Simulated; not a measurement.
An input:

Input:
```yaml
crystal:
  lattice:
    - [5.33864, 0.0, 0.0]
    - [0.0, 5.33864, 0.0]
    - [0.0, 0.0, 5.33864]
  atoms:
    - { symbol: Si, position: [0.25, 0.0, 0.5] }
    - { symbol: Si, position: [0.75, 0.0, 0.5] }
    - { symbol: Si, position: [0.5, 0.25, 0.0] }
    - { symbol: Si, position: [0.5, 0.75, 0.0] }
    - { symbol: Si, position: [0.0, 0.5, 0.25] }
    - { symbol: Si, position: [0.0, 0.5, 0.75] }
    - { symbol: C, position: [0.0, 0.25, 0.5] }
    - { symbol: C, position: [0.0, 0.75, 0.5] }
    - { symbol: C, position: [0.25, 0.5, 0.0] }
    - { symbol: C, position: [0.75, 0.5, 0.0] }
    - { symbol: C, position: [0.5, 0.0, 0.75] }
    - { symbol: C, position: [0.5, 0.0, 0.25] }
kpoints:
  mp_grid: { grid: [5, 5, 5] }
hamiltonian:
  xc: r2scan
  pseudopotentials: { kind: paw }
scf:
  occupations: { method: gaussian, width: 0.05 }
relax:
  f_tol: 0.02
  max_steps: 150
  cell: {}
output: { eigenvalues: true }
```

Q: How many symmetry operations and irreducible k-points will the run report?

A: 48 operations, 10 of 125 k-points.

Q: With a cutoff of 500 eV, how many plane waves at Γ?

A: 3887.

It took roughly 30 core-seconds on shared server cores.

Space group Pm-3n. The start of the workflow was typed in or built on a structure type; neither database checked (COD, Materials Project) lists it. It is not the phase usual at ambient conditions (space group No. 186, 216). The r²SCAN relaxation kept the symmetry of its start; whether a distortion lowers the energy is not shown.

Potentials: the later of the program's two PAW sets.

The program is a plane-wave DFT code.
